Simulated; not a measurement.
A comparison from first-principles data. A cold calorimeter or bolometer resolves small energies when its absorber holds little heat, and in an insulator that falls as (T/Θ)³.

The reference row is MgO. A cube of 5 mm edge at 2 K; all rows have a gap at this level.

Computed with a plane-wave PAW program. Debye temperature: PBE, elastic tensor, Hill average; volume per atom, density: PBE, relaxed cell.

Runs started from generated or typed cells of the structure named: MgO. Whether these are the forms stable at ambient conditions was not checked: 6H-ZnS. Spin–orbit coupling is left out unless named.

Model: C per volume = 1944 J/(K·mol)(T/Θ)³/(0.6022 V) = 3228 (T/Θ)³/V; thermodynamic noise = √(k_B T² C_total); relative noise = noise/noise_ref.

```csv
crystal,Debye temperature (K),V (Å³/atom),density (g/cm³),C (J/K per cm³),noise (eV),noise (relative)
4H-SiC,1140,10.50,3.17,1.660e-6,21130,0.67
6H-ZnS,351,20.17,4.01,2.961e-5,89240,2.8
"MgO (rock salt), reference",895,9.62,3.48,3.744e-6,31730,1.00
TiO2 (anatase),567,11.67,3.79,1.214e-5,97140,3.1
Be2C (Fm-3m),1660,6.76,2.46,8.351e-7,15000,0.47
```

**Question.** In one row the value of «noise (eV)» was worked out wrongly and carried along the row. Which row, and what follows once it is corrected?

**Answer.** The row of TiO2 shows 97140. From its own inputs, noise: 2 × √(1.3806×10⁻²³ × 1.214e-5 × 0.125)/1.602×10⁻¹⁹ = 57140 eV. Carried on: relative noise: 57140/31730 = 1.80. The other rows agree with the rules.

With the correction: In order of relative noise, lowest first: Be2C (0.47 ± 0.044), 4H-SiC (0.67 ± 0.061), MgO (1.00 ± 0.092), TiO2 (1.80 ± 0.17), 6H-ZnS (2.8 ± 0.26). The ± follows from allowances picked for this note (Debye temperature 6 %, volume per atom 4 %), carried to first order and added in quadrature, each row's own inputs moving alone; ≈ joins neighbours closer than their two ± added in quadrature. 2 of the 4 others clearly beat the reference on this figure.

Θ comes from averaged elastic constants. Free carriers, two-level defects, nuclear spins and metal films add heat capacity that the Debye law lacks. Where several phases of a formula are at hand, those over 0.1 eV/atom above the lowest were not drawn (by r²SCAN where it compared them, else by the largest value; a layered or molecular lowest phase counts only with a dispersion term); other phases could lie lower still. Rows are perfect crystals in the structures named, stable or not; films, defects and interfaces will differ. The rows are a sample and no shortlist: familiar crystals first, some related and some not, whatever their agreement with measurement; tables with many equal figures were not kept. Limits of the draw: gap over 1 eV but for Si, Ge and GaAs, no magnets; for moduli and speeds, an anisotropy index under 2.5, no layered crystals; no unfamiliar magnets, and cubic perovskites only if shown or known to be stable. As a rule kept out of such tables: 4f compounds, open-shell compounds run without a Hubbard term, cells found unstable in the tests at hand, cells close to a higher symmetry, and runs set to a pressure or over 12 % in volume from the crystal's fullest run.
